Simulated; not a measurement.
ZnGa₃N₃O:
```
CELL_PARAMETERS angstrom
      3.21970     0.00000     0.00000
     -1.60985     2.78835     0.00000
      0.00000     0.00000    10.50231
ATOMIC_POSITIONS crystal
  Ga 0.66667 0.33333 0.00632
  N  0.66667 0.33333 0.18820
  Ga 0.00000 0.00000 0.25444
  N  0.00000 0.00000 0.43594
  Ga 0.66667 0.33333 0.50273
  N  0.66667 0.33333 0.68548
  Zn 0.00000 0.00000 0.72529
  O  0.00000 0.00000 0.95134
```

Relaxed with PBEsol. Special points in fractions of this cell's reciprocal vectors: Γ (0.000, 0.000, 0.000); M (0.500, 0.000, 0.000); K (0.333, 0.333, 0.000); A (0.000, 0.000, 0.500); L (0.500, 0.000, 0.500); H (0.333, 0.333, 0.500).

**Question.** List the band energies nearest the Fermi level at these points for plane-wave PAW PBEsol.

**Answer.** In eV from the Fermi level; about four levels below and three above (degenerate sets whole), none deeper than 8.9 eV; points with the same levels are listed once.

| k | below | above |
|---|---|---|
| Γ | -2.18 -1.91 -1.91 -1.46 | 0.32 0.32 1.32 |
| M | -3.47 -3.12 -2.55 -1.47 | 1.40 2.42 3.05 |
| K | -4.68 -3.49 -3.15 -2.30 | 3.06 3.63 4.29 |
| A | -2.79 -2.79 -1.91 -1.91 -0.66 | 0.32 0.32 1.00 |
| L | -3.54 -3.10 -2.45 -1.48 | 1.29 2.31 3.08 |
| H | -4.46 -3.55 -3.48 -2.37 | 3.11 3.50 4.69 |

Space group P3m1. The start of the workflow was typed in or built on a structure type; neither database checked (COD, Materials Project) lists it. Whether it is the stable phase at ambient conditions was not checked. Symmetry was held in the PBEsol relaxation; whether a distortion lowers the energy is not shown. Spin–orbit coupling is left out wherever it is not named.

Potentials: the earlier of the program's two PAW sets. The files were generated under PBE; for other functionals the program regenerates the frozen cores, and for LDA and PBEsol the local potential too.
